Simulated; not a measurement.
Crystals of one structure type (CdI2 type), relaxed and computed with PBE+D3(BJ) in a plane-wave PAW code.

| crystal | a (Å) | V (Å³/atom) | gap (eV) | B₀ by P(V) fit (GPa) | ΔH_f (eV/atom) |
|---|---|---|---|---|---|
| TiS2 | ___ | ___ | ___ | ___ | ___ |
| TiSe2 | 3.482 | 20.53 | none | 39.4 | -1.12 |
| SnS2 | 3.669 | 22.57 | 1.22 | 26.1 | -0.45 |
| HfS2 | 3.606 | 21.65 | 0.85 | 31.0 | -1.61 |

### Question
Some entries are withheld; supply them.

### Answer

- TiS2, a (Å): 3.360
- TiS2, V (Å³/atom): 18.01
- TiS2, gap (eV): none
- TiS2, B₀ by P(V) fit (GPa): 38.3
- TiS2, ΔH_f (eV/atom): -1.34

All cells were relaxed under the symmetry of their starts (and spin orders); stability against distortions was not tested throughout. Rows with no word on spin ran without spin polarisation. Spin–orbit coupling is left out wherever it is not named.

Potentials: the later of the program's two PAW sets.

Formation energies count from the lowest solids of the elements computed at the same level, not from gases.
